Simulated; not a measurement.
## HgF and its competing phases

Computed with DFT PBE, scalar-relativistic, plane waves, PAW. Settings: cutoff 420 eV, Γ-centred meshes spaced at most about 0.3 Å⁻¹, and about 0.25 Å⁻¹ or finer for metals (2π included), Gaussian smearing. No spin polarisation.

Formation energies are uncorrected and refer to the elements' standard structures at the same level (F₂ as a molecule). The references include crystalline Hg.

These are static total energies at zero pressure. No dispersion correction is applied, so the spacing and binding between layers, chains or molecules are poorly described (I4/mmm), and this can change margins and order among such cells. These runs have no spin–orbit coupling, which can matter for Hg.

The competitors are the elements and 3 reference phases of this chemical system (from databases or known types: Hg3F, HgF, HgF2), relaxed at the same level; other known phases may be missing.

The candidate was reached from: ordered vacancies on the cation sites of antifluorite.

```cif
data_structure
_symmetry_space_group_name_H-M 'P4_2/mmc'
_symmetry_Int_Tables_number 131
_cell_length_a 4.1480
_cell_length_b 4.1480
_cell_length_c 5.6729
_cell_angle_alpha 90.000
_cell_angle_beta 90.000
_cell_angle_gamma 90.000
_cell_volume 97.61
loop_
_atom_site_label
_atom_site_type_symbol
_atom_site_symmetry_multiplicity
_atom_site_Wyckoff_symbol
_atom_site_fract_x
_atom_site_fract_y
_atom_site_fract_z
_atom_site_occupancy
Hg1 Hg 2 f 0.50000 0.50000 0.25000 1
F1 F 2 c 0.00000 0.50000 0.00000 1
```

Problem. Is it stable, and against what?

Solution. Not the lowest form: another structure of the same formula lies lower. Its formation energy is -0.907 eV/atom. The lowest competing phase at this composition is this:

| phase | space group | source | share of atoms | ΔE_f (eV/atom) |
| --- | --- | --- | --- | --- |
| HgF | I4/mmm (No. 139) | COD | 1.0000 | -1.206 |

The candidate lies 0.30 eV/atom above this phase. The candidate matches no cell in the subsets of the Crystallography Open Database and the Materials Project at hand. A phase this far over the hull is unlikely to be made. It has the anti-cooperite type.
